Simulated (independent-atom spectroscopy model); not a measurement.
# X-ray reflectivity of NbN / Al₂O₃

Calculated: specular X-ray reflectivity by Parratt recursion with Névot-Croce roughness and Henke factors; no beam divergence or background; θ is the grazing angle of incidence, not 2θ. Photon energy 8047.8 eV; layers from the top.

```tsv
layer	density (g/cm³)	thickness (nm)	roughness of its top (nm)
NbN	7.5	36.2	0.9
Al₂O₃	3.95	substrate	0.36
```

(θ (°), log₁₀ R): (0.080, -0.01), (0.110, -0.01), (0.140, -0.02), (0.170, -0.02), (0.200, -0.03), (0.230, -0.04), (0.260, -0.05), (0.290, -0.06), (0.320, -0.08), (0.350, -0.12), (0.380, -0.33), (0.410, -0.69), (0.440, -1.21), (0.470, -1.19), (0.500, -1.37), (0.530, -1.99), (0.560, -1.59), (0.590, -1.85), (0.620, -2.52), (0.650, -2.02), (0.680, -2.11), (0.710, -2.89), (0.740, -2.57), (0.770, -2.36), (0.800, -2.79), (0.830, -3.45), (0.860, -2.75), (0.890, -2.78), (0.920, -3.53), (0.950, -3.53), (0.980, -3.02), (1.010, -3.21), (1.040, -4.40), (1.070, -3.66), (1.100, -3.32), (1.130, -3.64), (1.160, -5.78), (1.190, -3.85), (1.220, -3.62), (1.250, -4.05), (1.280, -5.85), (1.310, -4.06), (1.340, -3.92), (1.370, -4.41), (1.400, -5.35), (1.430, -4.28), (1.460, -4.20), (1.490, -4.71), (1.520, -5.24), (1.550, -4.50), (1.580, -4.46), (1.610, -4.95), (1.640, -5.24), (1.670, -4.72), (1.700, -4.71), (1.730, -5.13), (1.760, -5.30), (1.790, -4.93), (1.820, -4.94), (1.850, -5.28)

The reflectivity stays below one half from 0.38° on. Away from its ends the grid shows 13 minima deeper than 0.02 in log₁₀ R, and log₁₀ R is -5.3 at 1.85°.
